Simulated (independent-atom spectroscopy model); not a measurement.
Angle-resolved photoemission from 2.1 nm ZrN on SiO₂

Calculated: angle-resolved photoelectron peak ratio of a uniform film on a substrate, with effective attenuation lengths from TPP-2M inelastic mean free paths (nominal band gaps) corrected for elastic scattering by the single-scattering albedo, Dirac-Hartree-Slater cross sections, magic-angle geometry in the dipole approximation. Angles are from the surface normal. Film ZrN (6.48 g/cm³) on SiO₂ (2.2 g/cm³), photon energy 5414.7 eV, peaks Zr 2p3/2 (film) and Si 1s (substrate).

Attenuation lengths: 4.15 nm for the film peak in the film, 4.58 nm for the substrate peak in the film and 8.08 nm in the substrate.

The ratio is R = R∞·[1 − exp(−d/(L_f cos θ))]/exp(−d/(L_s cos θ)), with L_f and L_s the first two lengths and R∞ = 2.283 the ratio of the bulk signals, which holds the third.

```
emission angle (°)  film/substrate ratio
                 0                  1.43
                10                  1.46
                20                  1.55
                30                  1.72
                40                  2.01
                45                  2.23
                50                  2.54
                55                  2.98
```
